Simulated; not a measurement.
An input:

Input:
```yaml
crystal:
  lattice:
    - [2.5600021505, 0.0, 0.0]
    - [-1.2800010752, 2.2170268961, 0.0]
    - [0.0, 0.0, 6.37344]
  atoms:
    - { symbol: B, position: [0.0, 0.0, 0.0] }
    - { symbol: C, position: [0.3333333333, 0.6666666667, 0.115081] }
    - { symbol: C, position: [0.3333333333, 0.6666666667, 0.357493] }
    - { symbol: C, position: [0.6666666667, 0.3333333333, 0.428097] }
    - { symbol: C, position: [0.6666666667, 0.3333333333, 0.670509] }
    - { symbol: C, position: [0.0, 0.0, 0.741113] }
kpoints:
  mp_grid: { grid: [11, 11, 4] }
basis: { xc_grid: 2 }
hamiltonian:
  xc: pbe
  pseudopotentials: { kind: paw }
scf:
  occupations: { method: gaussian, width: 0.05 }
relax:
  f_tol: 0.02
  max_steps: 150
  cell: {}
output: { eigenvalues: true }
```

**Question.** How many symmetry operations and irreducible k-points will the run report?

**Answer.** 6 operations, 58 of 484 k-points.

**Question.** With a cutoff of 420 eV, how many plane waves at Γ?

**Answer.** 723.

It took around 40 core-seconds (rough) on shared server cores.

Space group P3m1. The start of the workflow was typed in or built on a structure type; the Crystallography Open Database copy checked does not list it. Whether it is the stable phase at ambient conditions was not checked. Symmetry was held in the PBE relaxation; whether a distortion lowers the energy is not shown. Its formation energy is positive at this level, so the cell may be metastable or incomplete.

Potentials: the later of the program's two PAW sets.

The program is a plane-wave DFT code.
